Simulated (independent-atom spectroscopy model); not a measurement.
CsIn₃: microprobe k-ratios

Material: CsIn₃, density 5.7 g/cm³ (from a cell in the Crystallography Open Database). Simulated microprobe data: single-scattering Monte Carlo (8000 tracks, Dirac elastic cross sections, Joy-Luo stopping), k-ratios against notional pure-element standards, absorption on the way out, no fluorescence or Coster-Kronig feeding. H to Be give no line.

Beam 25 keV at normal incidence, take-off angle 40°.

```
 line  mass share (%)  k-ratio  k / mass fraction  escaping fraction  mean depth (nm)
Cs Lα            27.8    0.202               0.73               0.61              670
In Lα            72.2    0.703               0.97               0.74              690
```

Run: 1.1 s of CPU time on 1 thread of Intel(R) Xeon(R) Processor @ 2.60GHz (shared host), peak memory 0.87 GiB. The time includes the standards where they had not yet been cached.
